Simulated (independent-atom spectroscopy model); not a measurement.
Model calculation of the angle-resolved photoelectron peak ratio of a uniform film on a substrate, with effective attenuation lengths from TPP-2M inelastic mean free paths (nominal band gaps) corrected for elastic scattering by the single-scattering albedo, Dirac-Hartree-Slater cross sections, magic-angle geometry in the dipole approximation. Angles are from the surface normal. Film LiNbO₃ (4.16 g/cm³) on GaN (6.15 g/cm³), photon energy 1486.7 eV, peaks O 1s (film) and Ga 2p3/2 (substrate).

Attenuation lengths: 1.74 nm for the film peak in the film, 0.826 nm for the substrate peak in the film and 0.707 nm in the substrate.

Q: The model is R = R∞·[1 − exp(−d/(L_f cos θ))]/exp(−d/(L_s cos θ)), with L_f and L_s the lengths of the film and substrate peaks in the film, and R∞ = 0.3875 the ratio of the two bulk signals. How thick is the film?

```tsv
emission angle (°)	film/substrate ratio
0	0.336
10	0.345
20	0.374
30	0.433
40	0.545
45	0.638
50	0.777
55	0.996
```

A: d = 0.75 nm. At normal emission 1 − exp(−d/L_f) = 0.350 and exp(−d/L_s) = 0.403, which gives R ≈ 0.336.
